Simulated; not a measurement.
LaOF in space group P4/nmm (No. 129; La on 2c, O on 2b, F on 2a) at seven volumes, r²SCAN in a plane-wave PAW code, shape and atoms relaxed at each. One row is withheld.

| V (Å³/atom) | P (GPa) | gap on the k-mesh (eV) |
|---|---|---|
| 14.683 | 13.34 | 5.20 |
| 15.167 | 8.14 | 5.15 |
| 15.651 | ? | ? |
| 16.135 | 0.00 | 5.06 |
| 16.619 | -3.16 | 5.01 |
| 17.103 | -5.84 | 4.96 |
| 17.587 | -8.10 | 4.91 |

Fit the shown pressures and predict the withheld one.

Third-order Birch–Murnaghan: P = (3/2)B₀(x^(7/2) − x^(5/2))[1 + (3/4)(B′ − 4)(x − 1)] with x = (V₀/V)^(2/3). Least squares on the six rows gives V₀ = 16.135 Å³/atom, B₀ = 114.2 GPa, B′ = 4.52. At V = 15.651, x = 1.0205 and P = 3.73 GPa. The run itself gave 3.73 GPa.

Do the same for the gap.

A parabola in y = ln(V/V₀) gives E_g = 5.06 + (-1.6)y + (-1)y² eV; at y = -0.0305 that is 5.11 eV. The run gave 5.11 eV.

The first step of the workflow began from a Materials Project structure, measured or hypothetical; the Crystallography Open Database copy checked does not list it. COD files the formula under space group No. 166. Its standing as an ambient phase is unchecked. The cell was relaxed with r²SCAN under the symmetry of its start; whether a distortion lowers the energy is not shown. Spin–orbit coupling is left out wherever it is not named.

Potentials: the later of the program's two PAW sets.
